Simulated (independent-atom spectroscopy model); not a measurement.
Angle-resolved photoemission from 21 nm In on GaAs

Model calculation of the angle-resolved photoelectron peak ratio of a uniform film on a substrate, with effective attenuation lengths from TPP-2M inelastic mean free paths (nominal band gaps) corrected for elastic scattering by the single-scattering albedo, Dirac-Hartree-Slater cross sections, magic-angle geometry in the dipole approximation. Angles are from the surface normal. Film In (7.29 g/cm³) on GaAs (5.32 g/cm³), photon energy 5414.7 eV, peaks In 2p3/2 (film) and As 2p3/2 (substrate).

Attenuation lengths: 2.95 nm for the film peak in the film, 6.54 nm for the substrate peak in the film and 6.23 nm in the substrate.

The ratio is R = R∞·[1 − exp(−d/(L_f cos θ))]/exp(−d/(L_s cos θ)), with L_f and L_s the first two lengths and R∞ = 4.511 the ratio of the bulk signals, which holds the third.

```tsv
emission angle (°)	film/substrate ratio
0	112
10	118
20	138
30	184
40	299
```
